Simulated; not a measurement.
Relaxed candidate structures of TiSi$_{2}$:

A. P6₃/mmc (No. 194), hP12, AFLOW prototype AB2_hP12_194_f_ah (C14, as in MgZn2); a = 4.885 Å, b = 4.885 Å, c = 7.823 Å, α = 90.00°, β = 90.00°, γ = 120.00°; Ti 4f (0.333, 0.667, 0.060); Si 2a (0.000, 0.000, 0.000); Si 6h (0.345, 0.173, 0.250)

B. Cmcm (No. 63), oS12, AFLOW prototype A2B_oC12_63_2c_c (C49, as in ZrSi2); a = 3.527 Å, b = 13.517 Å, c = 3.565 Å, α = β = γ = 90.00°; Si 4c (0.000, 0.058, 0.250); Si 4c (0.000, 0.250, 0.750); Ti 4c (0.000, 0.397, 0.250)

C. Fddd, origin choice 1 (No. 70), oF24, AFLOW prototype A2B_oF24_70_e_a (C54, as in TiSi2); a = 4.779 Å, b = 8.230 Å, c = 8.521 Å, α = 90.00°, β = 90.00°, γ = 90.00°; Si 16f (0.000, 0.163, 0.000); Ti 8b (0.500, 0.500, 0.500)

D. Pnma (No. 62), oP12; a = 5.7739 Å, b = 3.5250 Å, c = 8.5074 Å, α = β = γ = 90.00°; Ti 4c (0.168, 0.250, 0.876); Si 4c (0.129, 0.250, 0.564); Si 4c (0.150, 0.250, 0.189)

E. Immm (No. 71), oI6; a = 2.9376 Å, b = 3.3988 Å, c = 8.3690 Å, α = 90.00°, β = 90.00°, γ = 90.00°; Ti 2a (0.000, 0.000, 0.000); Si 4i (0.000, 0.000, 0.329)

Put the candidates in order of energy per atom, lowest first, for r2SCAN (plane waves to 500 eV, PAW, scalar-relativistic).

B (reference, the lowest among the structures calculated here), C (+0.02 eV/atom), D (+0.09 eV/atom), E (+0.20 eV/atom), A (+0.41 eV/atom)

1 run with a doubtful electronic state, a coarser numerical grid, an end not at rest or a source that can't be used is left out. 1 generated cell of layers, chains or molecules, poorly bound without dispersion, is left out. Each run could gain symmetry but not lose that of its start, so entries can be saddle points. C is the known C54 phase of TiSi$_{2}$ and B its known metastable C49 phase; A, D and E are hypothetical cells placed on other structure types. Static energies at zero pressure. No spin polarisation in the result.
